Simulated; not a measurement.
**Question.** TiO (rock salt, Fm-3m) is relaxed with the unnamed program at the LDA level (PAW). What lattice parameters of the conventional cell result?

**Answer.** a = 4.182 Å.

**Question.** Is it a metal or does it have a gap at this level?

**Answer.** No gap at this level.

The workflow started from an entry of the Crystallography Open Database (COD), which files this formula under 2 space groups. Whether it is the stable phase at ambient conditions was not checked. The cell was relaxed with LDA under the symmetry of its start; of distortions, only those at the zone centre were tested. The run is not spin-polarised. Without spin polarisation and U, an open-shell compound can come out a false metal.

Potentials: the later of the program's two PAW sets.
